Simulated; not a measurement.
MoN$_{4}$Si$_{2}$:
```xyz
7
Lattice="2.9096 0.0000 0.0000 -1.4548 2.5198 0.0000 0.0000 0.0000 40.0000" Properties=species:S:1:pos:R:3 pbc="T T F"
N      0.0000     1.6798    16.4978
Si     1.4548     0.8399    17.0059
N      1.4548     0.8399    18.7538
Mo     0.0000     0.0000    20.0000
N      1.4548     0.8399    21.2462
Si     1.4548     0.8399    22.9941
N      0.0000     1.6798    23.5022
```
The layer is periodic in x and y and isolated along z.

In-plane strain on the PBE-relaxed layer, atoms relaxed; DFT-PBE with PAW potentials. Band edges on the k-mesh, from the upper vacuum level. Strained cells keep their symmetry and size, so buckling under compression is not allowed; words on stability below refer to the unstrained layer.

```tsv
strain x / y (%)	ΔE (meV/atom)	tension xx (N/m)	tension yy (N/m)	thickness (Å)	VBM (eV)	CBM (eV)
-4 / -4	…	…	…	…	…	…
-2 / -2	18.6	-14.79	-14.79	7.08	-5.60	-3.38
-1 / 0	1.8	-5.46	-1.53	7.02	-5.41	-3.56
0 / 0	0.0	0.01	0.01	7.00	-5.35	-3.63
1 / 0	1.7	5.16	1.50	6.99	-5.31	-3.69
2 / 2	…	…	…	…	…	…
4 / 4	65.5	23.02	23.02	6.87	-5.12	-4.15
```

### Question
What belongs in the gaps?

### Answer

- 2 / 2, ΔE (meV/atom): 17.1
- 2 / 2, tension xx (N/m): 12.55
- 2 / 2, tension yy (N/m): 12.55
- 2 / 2, thickness (Å): 6.93
- 2 / 2, VBM (eV): -5.20
- 2 / 2, CBM (eV): -3.88
- -4 / -4, ΔE (meV/atom): 77.4
- -4 / -4, tension xx (N/m): -32.04
- -4 / -4, tension yy (N/m): -32.04
- -4 / -4, thickness (Å): 7.17
- -4 / -4, VBM (eV): -5.83
- -4 / -4, CBM (eV): -3.16

Space group P-6m2 (MA2Z4 (prismatic core, outer Z over the empty site)-type). The layer was typed in or built on a layer type; whether it exists free-standing was not checked. Symmetry was held in the PBE relaxation; whether a distortion lowers the energy is not shown. No spin polarisation was allowed. Scalar-relativistic: spin–orbit coupling is off unless named, which matters more the heavier the elements.

Potentials: the later of the program's two PAW sets.
